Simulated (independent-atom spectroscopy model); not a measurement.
Simulated: angle-resolved photoelectron peak ratio of a uniform film on a substrate, with effective attenuation lengths from TPP-2M inelastic mean free paths (nominal band gaps) corrected for elastic scattering by the single-scattering albedo, Dirac-Hartree-Slater cross sections, magic-angle geometry in the dipole approximation. Angles are from the surface normal. Film WS₂ (7.19 g/cm³) on InP (4.81 g/cm³), photon energy 1253.6 eV, peaks W 4d5/2 (film) and In 3d5/2 (substrate).

Attenuation lengths: 1.54 nm for the film peak in the film, 1.30 nm for the substrate peak in the film and 1.61 nm in the substrate.

Question: The model is R = R∞·[1 − exp(−d/(L_f cos θ))]/exp(−d/(L_s cos θ)), with L_f and L_s the lengths of the film and substrate peaks in the film, and R∞ = 0.5205 the ratio of the two bulk signals. How thick is the film?

```tsv
emission angle (°)	film/substrate ratio
0	1.03
10	1.06
20	1.15
30	1.34
40	1.70
45	2.00
50	2.46
55	3.20
```

Answer: d = 1.5 nm. At normal emission 1 − exp(−d/L_f) = 0.622 and exp(−d/L_s) = 0.314, which gives R ≈ 1.03.
